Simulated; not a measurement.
**From formation energies to a reaction energy: CrGe4Mo**

These are results of DFT PBE, scalar-relativistic, plane waves, PAW, not measurements. Settings: cutoff 420 eV, Γ-centred meshes spaced at most about 0.3 Å⁻¹, and about 0.25 Å⁻¹ or finer for metals (2π included), Gaussian smearing. No spin polarisation.

Formation energies are uncorrected and refer to the elements' standard structures at the same level.

All energies are static (0 K, no zero-point motion).

A trial structure of CrGe4Mo (reached from: Cr/Mo ordered on a cell of Ge2Mo; relaxed: space group P2_1/m (No. 11), a = 6.333 Å, b = 3.433 Å, c = 8.464 Å, β = 90.3°) has a formation energy of -0.060 eV/atom. It holds Ge–Ge chains (shortest 2.53 Å). At its composition the lowest mixture among the elements and 8 reference phases computed alike (others may be missing) consists of these:

```tsv
phase	source	ΔE_f (eV/atom)
Ge (solid)	element	-0.003
Cr3Ge (Pm-3n)	Materials Project	-0.110
Ge2Mo (Pnma)	COD	-0.162
```

The lowest database cell of Ge (-0.003) lies slightly below the reference, hence the non-zero entry.

**Question.** Write the balanced decomposition and find its energy per atom, per formula unit and per mole of formula units.

**Answer.** Balancing Cr, Ge and Mo gives 3 CrGe4Mo → 5 Ge + Cr3Ge + 3 Ge2Mo. The left side holds 18 atoms, and the products take 5/18 (Ge), 4/18 (Cr3Ge) and 9/18 (Ge2Mo) of them. The mixture therefore lies at 5/18 × (-0.003) + 4/18 × (-0.110) + 9/18 × (-0.162) = -0.106 eV/atom. The reaction energy is -0.106 − (-0.060) = -0.046 eV/atom. Times 6 atoms that is -0.276 eV per CrGe4Mo, and times 96.485 it is -27 kJ per mole of CrGe4Mo. Decomposition is downhill, so the trial structure is unstable against this mixture.
